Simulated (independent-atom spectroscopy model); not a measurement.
**Electron backscattering and penetration of LuCd**

Material: LuCd, density 9.887 g/cm³ (from a DFT-relaxed cell). Monte Carlo simulation with 6000 electron tracks, free-atom Dirac elastic cross sections and the Joy-Luo stopping power; no straggling, secondaries or channelling.

Beam tilt 70° from the normal.

| beam (keV) | backscatter coefficient | mean exit energy / beam energy | depth holding 99 % of tracks (nm) | median deposition depth (nm) | radius holding 90 % of exits (nm) |
| --- | --- | --- | --- | --- | --- |
| 10 | 0.67 | 0.84 | 290 | 72 | 160 |
| 20 | 0.67 | 0.85 | 860 | 220 | 470 |
| 30 | 0.68 | 0.86 | 1700 | 420 | 860 |

Run: 0.90 s of CPU time on 1 thread of Intel(R) Xeon(R) Processor @ 2.60GHz (shared host), peak memory 0.87 GiB.
